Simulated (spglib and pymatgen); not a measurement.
## TaS2: a form to analyse

An unreduced description of a crystal follows.

```yaml
crystal:
  lattice:
    - [-2.67585, 10.41276, -8.68221]
    - [-4.59516, -1.96900, 2.90598]
    - [2.60035, 2.08096, -0.23130]
  atoms:
    - { symbol: S, position: [0.78441, 0.36545, 0.23622] }
    - { symbol: S, position: [0.28441, 0.19878, 0.23622] }
    - { symbol: S, position: [0.03747, 0.95184, 0.23622] }
    - { symbol: S, position: [0.53747, 0.11851, 0.23622] }
    - { symbol: Ta, position: [0.66094, 0.90865, 0.23622] }
    - { symbol: Ta, position: [0.16094, 0.40865, 0.23622] }
```

Question: Determine the space group and list the independent atoms.

Answer: Hexagonal, point group 6/mmm, Pearson symbol hP6; the primitive cell holds 6 atoms. Sites, in one of the equivalent choices of origin:

Space group P6₃/mmc (No. 194); a = b = 3.3385 Å, c = 12.5511 Å, α = β = 90.00°, γ = 120.00°

```csv
atom,site,symmetry,x,y,z
Ta,2b,-6m2,0.0000,0.0000,0.2500
S,4f,3m.,0.3333,0.6667,0.1265
```

The structure is the DFT-relaxed one (GGA, GGA+U or r2SCAN) of Materials Project entry mp-1984. By spglib and pymatgen, symprec 0.01 Å.
